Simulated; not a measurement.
A starting guess for IrC:

```
CELL_PARAMETERS angstrom
      0.00000     2.37757     2.37757
      2.37757     0.00000     2.37757
      2.37757     2.37757     0.00000
ATOMIC_POSITIONS crystal
  Ir 0.00000 0.00000 0.00000
  C  0.25000 0.25000 0.25000
```

Q: What pressure does PBEsol (plane waves, PAW) find here?

A: -26.1 GPa.

Q: Cell and atoms are relaxed under the start's symmetry. What changes?

A: The volume shrinks by 10.7 % and the energy changes by -130 meV/atom; space group F-43m. Structure at the end of this first relaxation, on a coarse k-mesh:
```
CELL_PARAMETERS angstrom
      0.00000     2.28985     2.28985
      2.28985     0.00000     2.28985
      2.28985     2.28985     0.00000
ATOMIC_POSITIONS crystal
  Ir 0.00000 0.00000 0.00000
  C  0.25000 0.25000 0.25000
```

The start of the workflow was typed in or built on a structure type; neither database checked (COD, Materials Project) lists it. Whether it is the stable phase at ambient conditions was not checked. The cell was relaxed with PBEsol under the symmetry of its start; whether a distortion lowers the energy is not shown. No spin polarisation was allowed. Its formation energy is positive at this level, so the cell may be metastable or incomplete. Spin–orbit coupling is left out wherever it is not named.

Potentials: the earlier of the program's two PAW sets. The files were generated under PBE; for other functionals the program regenerates the frozen cores, and for LDA and PBEsol the local potential too.
